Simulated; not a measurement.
CdTe (zinc blende, F-43m) under volume change, DFT-PBEsol with PAW potentials, scaled uniformly.

```csv
V (Å³/atom),E − E(relaxed) (meV/atom),P (GPa),gap on the k-mesh (eV)
31.081,43.0,4.90,0.93
32.105,18.0,2.98,0.83
33.130,4.3,1.36,0.74
34.155,0.0,0.01,0.65
35.179,3.7,-1.13,0.56
36.204,14.1,-2.09,0.48
37.229,30.1,-2.89,0.40
```

Problem. What does a third-order Birch–Murnaghan fit give for V₀, B₀ and B′?

Solution. V₀ = 34.16 Å³/atom, B₀ = 41.4 GPa, B′ = 4.8.

Problem. How does the gap respond to pressure near equilibrium?

Solution. dE_g/d ln V ≈ -2.9 eV, so dE_g/dP = −(dE_g/d ln V)/B₀ ≈ 70 meV/GPa (for the gap sampled on this mesh).

Symmetry was held in the PBEsol relaxation. Spin–orbit coupling is left out wherever it is not named.

Potentials: the later of the program's two PAW sets.
